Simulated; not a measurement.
A structure of SnSe relaxed with PBEsol (plane waves to 420 eV, PAW, scalar-relativistic); single points at other levels follow on the same geometry (PAW; HSE06 at 420 eV on a 6×6×6 k-mesh; no spin-orbit coupling). Space group Fm-3m (No. 225).

```
CELL_PARAMETERS angstrom
      0.00000     2.97511     2.97511
      2.97511     0.00000     2.97511
      2.97511     2.97511     0.00000
ATOMIC_POSITIONS crystal
  Sn 0.50000 0.50000 0.50000
  Se 0.00000 0.00000 0.00000
```

```json
[
 {"level": "PBEsol", "gap (eV)": "0.15", "kind": "indirect", "conduction minimum": "k = (0, 0.0714, -0.4286)"},
 {"level": "HSE06", "gap (eV)": "(withheld)", "kind": "–", "conduction minimum": "(withheld)"}
]
```

Question: Fill in the missing entries.

Answer: 
- HSE06, gap (eV): 0.06
- HSE06, conduction minimum: k = (0.5, 0.4722, 0.5278)

HSE06 gaps come from a coarse mesh plus a few chosen points, so they may be too large. No spin polarisation in the result.

The run could not lose the symmetry of its start.

The first start was generated by placing the elements on the sites of a structure type. A measured structure of SnSe has the same space group, Fm-3m (No. 225); the sites were not compared with it. Another known form has space group No. 62.
